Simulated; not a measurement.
According to the unnamed program at the PBEsol level (PAW), Zr in the hexagonal phase (P6/mmm; Zr on 1a, Zr on 2d) relaxes to a = 4.971 Å, c = 3.112 Å.

Electronic character: metallic (no gap). Gap from PBEsol with spin–orbit coupling: none (metallic).

An equation-of-state fit gives a bulk modulus of 102 GPa. The relaxed-ion elastic constants in GPa are C11 = 173, C12 = 81.1, C13 = 51.1, C33 = 205, C44 = 31.9. The elastic constants imply a Debye temperature near 301 K. The highest mode at Γ lies at 4.42 THz.

This is a known high-pressure phase of the composition, computed here at zero pressure and temperature. Symmetry was held in the PBEsol relaxation; of distortions, only those at the zone centre were tested. The run is not spin-polarised. As this level gives no gap, shear constants depend on the k-mesh and smearing (Fermi–Dirac, 0.1 eV here). As this level gives no gap, phonon frequencies hold no LO–TO term and depend on the k-mesh and smearing (Fermi–Dirac, 0.1 eV here). Axis ratios of metals converge slowly with the k-mesh, so a and c are less sure than the volume. Spin–orbit coupling is left out wherever it is not named.

Potentials: the later of the program's two PAW sets.
